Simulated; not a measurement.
Hf:
```
CELL_PARAMETERS angstrom
     -1.76886     1.76886     1.76886
      1.76886    -1.76886     1.76886
      1.76886     1.76886    -1.76886
ATOMIC_POSITIONS crystal
  Hf 0.00000 0.00000 0.00000
```

Relaxed with r²SCAN (plane waves, PAW). Indices refer to the conventional cell of Im-3m, a = b = c = 3.5377 Å, α = β = γ = 90.00°.

Q: Simulate the powder diffraction pattern (Cu Kα, λ = 1.54184 Å; lines above 1 %) up to 2θ = 90°.

A: Simulated powder pattern, Cu Kα, λ = 1.54184 Å (kinematic, ideal powder, no thermal factors, no anomalous dispersion; the 30 strongest lines at most, above 1 %, up to 2θ = 90°):

```csv
2θ (°),d (Å),I/Imax (%),hkl
35.90,2.502,100,(110)
51.68,1.769,18,(200)
64.52,1.444,38,(211)
76.10,1.251,12,(220)
87.12,1.119,17,(310)
```

This is a known high-temperature phase of the composition, computed here at zero pressure and temperature. The cell was relaxed with r²SCAN under the symmetry of its start. At this level the phase is mechanically unstable. The run is not spin-polarised. Scalar-relativistic: spin–orbit coupling is off unless named, which matters more the heavier the elements.

Potentials: the later of the program's two PAW sets.
